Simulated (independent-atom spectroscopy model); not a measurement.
Calculated: angle-resolved photoelectron peak ratio of a uniform film on a substrate, with effective attenuation lengths from TPP-2M inelastic mean free paths (nominal band gaps) corrected for elastic scattering by the single-scattering albedo, Dirac-Hartree-Slater cross sections, magic-angle geometry in the dipole approximation. Angles are from the surface normal. Film CaF₂ (3.04 g/cm³) on SiC (3.21 g/cm³), photon energy 9251.7 eV, peaks Ca 1s (film) and Si 1s (substrate).

Attenuation lengths: 10.9 nm for the film peak in the film, 14.8 nm for the substrate peak in the film and 11.2 nm in the substrate.

Task: The model is R = R∞·[1 − exp(−d/(L_f cos θ))]/exp(−d/(L_s cos θ)), with L_f and L_s the lengths of the film and substrate peaks in the film, and R∞ = 1.819 the ratio of the two bulk signals. How thick is the film?

```
emission angle (°)  film/substrate ratio
                 0                0.0744
                10                0.0756
                20                0.0792
                30                0.0860
                40                0.0974
                45                 0.106
                50                 0.116
                55                 0.131
```

Result: d = 0.44 nm. At normal emission 1 − exp(−d/L_f) = 0.0397 and exp(−d/L_s) = 0.971, which gives R ≈ 0.0744.
